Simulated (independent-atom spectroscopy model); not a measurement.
**Ion backscattering of Al₅Se₈**

Material: Al₅Se₈, density 4.358 g/cm³ (from a DFT-relaxed cell). Simulated ion backscattering from a thin film (Rutherford cross sections with L'Ecuyer screening, mean atomic weights, no energy loss or resonances); ideal resolution, and atoms about as light as the ion give no peak.

Conditions: 0.3 MeV ¹H ions, scattering angle 150°.

| energy (keV) | assignment | relative intensity | kinematic factor | cross section (b/sr) |
| --- | --- | --- | --- | --- |
| 261.0 | Al | 9.2 | 0.8699 | 2.77 |
| 286.1 | Se | 100.0 | 0.9535 | 18.8 |

Q: How do the shares of the listed intensity compare with the atomic fractions?

A: Se: 91.5 % of the intensity, 61.5 % of the atoms; Al: 8.5 % of the intensity, 38.5 % of the atoms. The Rutherford cross section grows roughly as Z².
